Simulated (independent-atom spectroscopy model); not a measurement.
## X-ray reflectivity of Cu / InP

Calculated: specular X-ray reflectivity by Parratt recursion with Névot-Croce roughness and Henke factors; no beam divergence or background; θ is the grazing angle of incidence, not 2θ. Photon energy 6930.3 eV; layers from the top.

```
layer  density (g/cm³)  thickness (nm)  roughness of its top (nm)
   Cu             8.78            4.36                       0.16
  InP             4.81       substrate                       0.92
```

(θ (°), log₁₀ R): (0.100, -0.01), (0.150, -0.01), (0.200, -0.02), (0.250, -0.03), (0.300, -0.05), (0.350, -0.14), (0.400, -0.38), (0.450, -0.57), (0.500, -0.74), (0.550, -0.90), (0.600, -1.07), (0.650, -1.23), (0.700, -1.39), (0.750, -1.56), (0.800, -1.73), (0.850, -1.90), (0.900, -2.08), (0.950, -2.25), (1.000, -2.43), (1.050, -2.60), (1.100, -2.76), (1.150, -2.89), (1.200, -2.99), (1.250, -3.07), (1.300, -3.11), (1.350, -3.15), (1.400, -3.18), (1.450, -3.20), (1.500, -3.23), (1.550, -3.27), (1.600, -3.31), (1.650, -3.35), (1.700, -3.40), (1.750, -3.46), (1.800, -3.52), (1.850, -3.57), (1.900, -3.64), (1.950, -3.70), (2.000, -3.76), (2.050, -3.81), (2.100, -3.87), (2.150, -3.92), (2.200, -3.97), (2.250, -4.02), (2.300, -4.06), (2.350, -4.10), (2.400, -4.14), (2.450, -4.18), (2.500, -4.22), (2.550, -4.25)

The reflectivity stays below one half from 0.4° on. Away from its ends the grid shows no minima deeper than 0.02 in log₁₀ R, and log₁₀ R is -4.3 at 2.55°.
